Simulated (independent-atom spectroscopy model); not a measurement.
**Simulated characterisation of TiNb₂ZnPb₄O₁₂**

Density 7.892 g/cm³ (from a DFT-relaxed cell); formula mass 1320 g/mol; mass fractions Ti 3.6 %, Nb 14.1 %, Zn 5.0 %, Pb 62.8 %, O 14.5 %.

**Electron-excited X-ray lines.** Simulated for a thin foil from relativistic binary-encounter-Bethe cross sections with tabulated yields, Coster-Kronig feeding and branching; no absorption or detector response. Only a fixed set of main lines is modelled (Kα, Kβ; from Sc Lℓ, Lη, Lα, Lβ1-4,6,15, Lγ1-3; from Gd Mα and Mβ, which are rough), and Siegbahn partners within 80 eV are merged at their weighted mean. Lines under 0.5 % are left out.

Conditions: 300 keV beam, spectrum up to 20 keV.

```
energy (keV)  assignment  relative intensity
       0.395       Ti Lℓ                 1.4
       0.452    Ti Lα1,2                 3.4
       0.458      Ti Lβ1                 1.3
       0.525     O Kα1,2                92.1
       0.884       Zn Lℓ                0.83
       1.012    Zn Lα1,2                14.8
       1.035      Zn Lβ1                 5.8
       1.107    Zn Lβ3,4                0.77
       1.902       Nb Lℓ                 1.3
       2.166    Nb Lα1,2                33.2
       2.257      Nb Lβ1                11.9
       2.329    Nb Lβ3,4                 2.7
       2.347    Pb Mα1,2               100.0
       2.367   Nb Lβ2,15                0.81
       2.444       Pb Mβ                51.8
       4.509    Ti Kα1,2                16.1
       4.932    Ti Kβ1,3                 2.1
       8.631    Zn Kα1,2                14.7
       9.184       Pb Lℓ                 3.5
       9.572    Zn Kβ1,3                 2.0
      10.450      Pb Lα2                 6.7
      10.551      Pb Lα1                58.9
      11.349       Pb Lη                0.62
      12.142      Pb Lβ6                0.85
      12.307      Pb Lβ4                 3.0
      12.614      Pb Lβ1                22.9
      12.620   Pb Lβ2,15                12.6
      12.794      Pb Lβ3                 3.2
      14.765      Pb Lγ1                 4.7
      15.097      Pb Lγ2                0.77
      15.216      Pb Lγ3                0.91
      16.521      Nb Kα2                 5.9
      16.615      Nb Kα1                11.3
      18.617    Nb Kβ1,3                 2.9
```

**Photoelectron survey.** Simulated without chemical shifts from Dirac-Slater cross sections, dipole angular factors and TPP-2M paths; analyser transmission is flat. The TPP-2M gap parameter is set to 0, which shortens the paths if the solid is an insulator. Listed are full shells bound by more than 14 eV, with kinetic energy above 150 eV and area above 1 % of the strongest (a doublet is listed only if both partners pass the cuts on binding and kinetic energy, and then whole if its stronger partner passes 1 %); Auger lines and the 2s levels of N, O and F are left out, and shallow levels are bands in real solids.

Conditions: photon energy 1486.7 eV, 45° between source and analyser.

```
binding energy (eV)  assignment  relative intensity
               18.1    Pb 5d5/2                12.7
               20.7    Pb 5d3/2                 9.1
               30.8    Nb 4p3/2                 2.9
               32.6       Ti 3p                 1.6
               32.6    Nb 4p1/2                 1.5
               56.4       Nb 4s                 1.4
               83.3    Pb 5p3/2                10.1
               88.6    Zn 3p3/2                 3.5
               91.4    Zn 3p1/2                 1.8
              106.4    Pb 5p1/2                 3.9
              136.9    Pb 4f7/2               100.0
              139.8       Zn 3s                 1.8
              141.7    Pb 4f5/2                78.4
              147.0       Pb 5s                 3.8
              202.3    Nb 3d5/2                17.9
              205.0    Nb 3d3/2                12.3
              360.6    Nb 3p3/2                17.6
              376.1    Nb 3p1/2                 8.9
              412.2    Pb 4d5/2                85.4
              434.3    Pb 4d3/2                58.4
              453.8    Ti 2p3/2                 7.8
              460.2    Ti 2p1/2                 4.0
              466.6       Nb 3s                 6.3
              532.0        O 1s                46.0
              560.9       Ti 2s                 4.2
              643.5    Pb 4p3/2                34.5
              761.9    Pb 4p1/2                10.3
              891.8       Pb 4s                 7.8
             1021.8    Zn 2p3/2                16.4
             1044.9    Zn 2p1/2                 8.2
             1196.2       Zn 2s                 3.5
```
